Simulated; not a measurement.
TiAl (CsCl type)

```
CELL_PARAMETERS angstrom
      3.12450     0.00000     0.00000
      0.00000     3.12450     0.00000
      0.00000     0.00000     3.12450
ATOMIC_POSITIONS crystal
  Ti 0.00000 0.00000 0.00000
  Al 0.50000 0.50000 0.50000
```

Level of theory: LDA (plane waves to 420 eV, PAW, scalar-relativistic). DFPT wavenumbers on a 16×16×16 k mesh, in cm⁻¹ and rounded to 5; i marks imaginary ones, q is in fractions of the reciprocal vectors of the cell shown, and the three acoustic modes at Γ are left out. This structure of TiAl comes from the Materials Project and wasn't matched to a measured cell, so whether it has been observed is unchecked; the measured ambient cells at hand have space group No. 123. TiAl is run without spin polarisation. TiAl was relaxed with its symmetry unable to fall.

### Question
Does any mode at Γ, X = (0.5, 0.0, 0.0), M = (0.5, 0.5, 0.0), R = (0.5, 0.5, 0.5) come out imaginary?

### Answer
Unstable at this level: the lowest mode is 125i cm⁻¹ at M = (0.5, 0.5, 0.0).

### Question
List the wavenumbers at Γ, X = (0.5, 0.0, 0.0), M = (0.5, 0.5, 0.0), R = (0.5, 0.5, 0.5), with degeneracies.

### Answer
```csv
q,wavenumbers (cm⁻¹)
Γ,330 (×3)
"X = (0.5, 0.0, 0.0)","210 (×2), 215, 265, 270 (×2)"
"M = (0.5, 0.5, 0.0)","125i (×2), 215, 290, 350 (×2)"
"R = (0.5, 0.5, 0.5)","195 (×3), 245 (×3)"
```
